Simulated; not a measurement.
A generated cell, not matched to a known phase here, of ZrAg₂: Cmcm (No. 63), oS12; a = 4.129 Å, b = 12.315 Å, c = 4.345 Å, α = β = γ = 90.00°; Ag 4c (0.000, 0.080, 0.750); Ag 4c (0.000, 0.255, 0.250); Zr 4c (0.000, 0.590, 0.250). Level of theory: PBEsol (plane waves to 420 eV, PAW, scalar-relativistic). Element references, the lowest calculated here: Ag (Fm-3m), Zr (P6/mmm, not the ambient form).

Give the formation energy of this Cmcm form of ZrAg2 from the elements at the level PBEsol.

-0.01 eV/atom.

A lower structure of this composition may exist.

Static energies, no anion corrections, no zero-point energy. Values are rounded to 0.01 eV/atom. Not shown to be the ambient phase of their composition (a lower form may be missing, and a cell relaxed within its start's symmetry can be a saddle point): ZrAg2 (Cmcm). The compounds carry no spin polarisation.
